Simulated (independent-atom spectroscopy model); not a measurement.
Calculated: angle-resolved photoelectron peak ratio of a uniform film on a substrate, with effective attenuation lengths from TPP-2M inelastic mean free paths (nominal band gaps) corrected for elastic scattering by the single-scattering albedo, Dirac-Hartree-Slater cross sections, magic-angle geometry in the dipole approximation. Angles are from the surface normal. Film VO₂ (4.45 g/cm³) on MgO (3.58 g/cm³), photon energy 9251.7 eV, peaks V 1s (film) and Mg 1s (substrate).

Attenuation lengths: 5.59 nm for the film peak in the film, 10.7 nm for the substrate peak in the film and 12.8 nm in the substrate.

Q: The model is R = R∞·[1 − exp(−d/(L_f cos θ))]/exp(−d/(L_s cos θ)), with L_f and L_s the lengths of the film and substrate peaks in the film, and R∞ = 3.082 the ratio of the two bulk signals. How thick is the film?

```csv
emission angle (°),film/substrate ratio
0,4.73
10,4.82
20,5.10
30,5.63
40,6.58
45,7.31
50,8.34
55,9.83
```

A: d = 7.7 nm. At normal emission 1 − exp(−d/L_f) = 0.748 and exp(−d/L_s) = 0.487, which gives R ≈ 4.73.
